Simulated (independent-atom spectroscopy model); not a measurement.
Calculated thin-foil intensities (RBEB ionisation, xraylib yields and rates) for an ideal detector. Only a fixed set of main lines is modelled (Kα, Kβ; from Sc Lℓ, Lη, Lα, Lβ1-4,6,15, Lγ1-3; from Gd Mα and Mβ, which are rough), and Siegbahn partners within 80 eV are merged at their weighted mean. Lines under 0.5 % are left out. Conditions: 80 keV beam, spectrum up to 20 keV.

Problem. Every element of the compound shows at least one peak. Which elements are present, and in what ratio?

| energy (keV) | relative intensity |
| --- | --- |
| 0.743 | 7.4 |
| 0.760 | 1.9 |
| 0.851 | 100.0 |
| 0.868 | 27.5 |
| 0.940 | 5.3 |
| 3.485 | 1.7 |
| 3.780 | 0.57 |
| 3.936 | 44.9 |
| 4.121 | 3.5 |
| 4.221 | 20.1 |
| 4.292 | 8.2 |
| 4.507 | 6.3 |
| 4.529 | 1.1 |
| 4.649 | 89.2 |
| 4.803 | 2.9 |
| 5.042 | 39.2 |
| 5.062 | 6.0 |
| 5.065 | 1.8 |
| 5.143 | 9.2 |
| 5.212 | 0.79 |
| 5.384 | 14.6 |
| 5.792 | 6.5 |
| 6.069 | 3.5 |
| 7.472 | 88.2 |
| 8.265 | 12.0 |

In this model the signal per atom, relative to the largest, is 1.00 for the peak at 0.851, 0.898 for the peak at 3.936, 0.892 for the peak at 4.649.

Solution. La₂Ni₂I. Assignments: 0.743 Ni Lℓ, 0.760 Ni Lη, 0.851 Ni Lα1,2, 0.868 Ni Lβ1, 0.940 Ni Lβ3,4, 3.485 I Lℓ, 3.780 I Lη, 3.936 I Lα1,2, 4.121 La Lℓ, 4.221 I Lβ1, 4.292 I Lβ3,4, 4.507 I Lβ2,15, 4.529 La Lη, 4.649 La Lα1,2, 4.803 I Lγ1, 5.042 La Lβ1, 5.062 La Lβ4, 5.065 I Lγ2,3, 5.143 La Lβ3, 5.212 La Lβ6, 5.384 La Lβ2,15, 5.792 La Lγ1, 6.069 La Lγ2,3, 7.472 Ni Kα1,2, 8.265 Ni Kβ1,3. Intensity over signal per atom gives Ni 100.0/1.00 ≈ 100, I 44.9/0.898 ≈ 50, La 89.2/0.892 ≈ 100, in the ratio 2 : 1 : 2.
